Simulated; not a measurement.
# NaAc

Method: PBEsol, scalar-relativistic; no spin polarisation; PAW, 600 eV, 10×10×6 k-mesh, Gaussian smearing of 0.05 eV; PAW files: the program's generated set soft_2.

```xyz
2
Lattice="3.7799 0.0000 0.0000 -1.8900 3.2735 0.0000 0.0000 0.0000 6.5146" Properties=species:S:1:pos:R:3 pbc="T T T"
Ac    0.0000    2.1823    3.2573
Na    0.0000    0.0000    0.0000
```

The chain of runs began from a structure of the Materials Project database, expanded in volume; all values here are this work's own. Such entries can be computed or ordered models and not known phases.

Cell and atoms are those of this level's equilibrium.

The cell has space group P-6m2 (read at 0.01 Å). In it the stress is 0.04, 0.04, -0.09, 0.00, 0.00, 0.00 GPa, so the shape isn't fully relaxed, and the largest force component 0.000 eV/Å. Each change below starts from this cell, without further relaxation. Stress is in GPa, positive in compression, in the order xx, yy, zz, yz, xz, xy; energies are counted from the cell above and are free energies with the smearing's entropy, which match forces and stress in a metal.

What happens when atom 2 (Na) is moved by 0.20 Å along x?

The energy changes by 5.6 meV per cell, and the force on it along the shift is -0.056 eV/Å (−F/u = 0.28 eV/Å²). Stress: 0.00, 0.03, -0.02, 0.00, 0.00, -0.32.
```
atom  Fx (eV/Å)      Fy     Fz
 Ac1      0.056  -0.010  0.000
 Na2     -0.056   0.010  0.000
```
In a harmonic crystal the energy would rise by −½F·u = ½ × 0.28 × 0.20² eV = 5.6 meV, which matches.

What stress follows from an engineering strain of 1 % in yz, atoms carried along?

0.04, 0.04, -0.08, -0.01, 0.00, 0.00 GPa; the energy changes by 0.0 meV per cell. So small a shear stiffness is near an instability, and in a metal within what the mesh can shift.

For elements this heavy, spin–orbit coupling would shift levels and gaps; it isn't included here.

Timing: 3 timed runs behind this (PBEsol single point; inputs of 2 atoms) took 18 to 27 s of wall time each, on 4 threads (processor not recorded). The program was a development build.
